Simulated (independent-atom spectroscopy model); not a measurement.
Line intensities are computed for a thin foil, without absorption or detector efficiency. Only a fixed set of main lines is modelled (Kα, Kβ; from Sc Lℓ, Lη, Lα, Lβ1-4,6,15, Lγ1-3; from Gd Mα and Mβ, which are rough), and Siegbahn partners within 80 eV are merged at their weighted mean. Lines under 0.5 % are left out. Conditions: 200 keV beam, spectrum up to 20 keV.

Question: Which composition gives this spectrum?

| energy (keV) | relative intensity |
| --- | --- |
| 3.485 | 3.8 |
| 3.780 | 1.3 |
| 3.936 | 100.0 |
| 4.221 | 45.0 |
| 4.292 | 18.5 |
| 4.371 | 0.81 |
| 4.508 | 14.0 |
| 4.803 | 6.4 |
| 5.065 | 4.0 |
| 5.177 | 2.1 |
| 5.817 | 0.63 |
| 5.843 | 52.2 |
| 6.438 | 3.5 |
| 6.457 | 23.2 |
| 6.571 | 5.0 |
| 6.844 | 8.7 |
| 7.484 | 4.0 |
| 7.784 | 2.0 |

In this model the signal per atom, relative to the largest, is 0.958 for the peak at 3.936, 1.00 for the peak at 5.843.

A. Eu₂I
B. Eu₂I₃
C. Eu₃I
D. EuI₂

Answer: D. Assignments: 3.485 I Lℓ, 3.780 I Lη, 3.936 I Lα1,2, 4.221 I Lβ1, 4.292 I Lβ3,4, 4.371 I Lβ6, 4.508 I Lβ2,15, 4.803 I Lγ1, 5.065 I Lγ2,3, 5.177 Eu Lℓ, 5.817 Eu Lη, 5.843 Eu Lα1,2, 6.438 Eu Lβ4, 6.457 Eu Lβ1, 6.571 Eu Lβ3, 6.844 Eu Lβ2,15, 7.484 Eu Lγ1, 7.784 Eu Lγ2,3. Intensity over signal per atom gives I 100.0/0.958 ≈ 100, Eu 52.2/1.00 ≈ 52, in the ratio 2 : 1.
